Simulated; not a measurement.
Simulated powder pattern, Cu Kα, λ = 1.54184 Å (kinematic, ideal powder, no thermal factors, no anomalous dispersion; the 30 strongest lines at most, above 1 %, up to 2θ = 90°):

```json
[
 {"2θ (°)": "25.72", "I/Imax (%)": "9.3"},
 {"2θ (°)": "36.69", "I/Imax (%)": "7.5"},
 {"2θ (°)": "45.34", "I/Imax (%)": "100"},
 {"2θ (°)": "52.85", "I/Imax (%)": "46"},
 {"2θ (°)": "59.68", "I/Imax (%)": "3.3"},
 {"2θ (°)": "66.06", "I/Imax (%)": "2.3"},
 {"2θ (°)": "78.01", "I/Imax (%)": "27"},
 {"2θ (°)": "83.76", "I/Imax (%)": "1.3"}
]
```

The pattern belongs to a structure relaxed with r²SCAN (plane waves, PAW).

Task: Which compound is it?
A. SiNi3, Cu3Au type
B. LaB6, Pm-3m (La on 1a, B on 6f)
C. LiF, rock salt

Result: A, SiNi3, Cu3Au type

Task: Give the lattice parameters.

Result: a = 3.464 Å.

The r²SCAN relaxation kept the symmetry of its start; of distortions, only those at the zone centre were tested. The workflow began spin-polarised and lost its moments.

Potentials: the later of the program's two PAW sets.
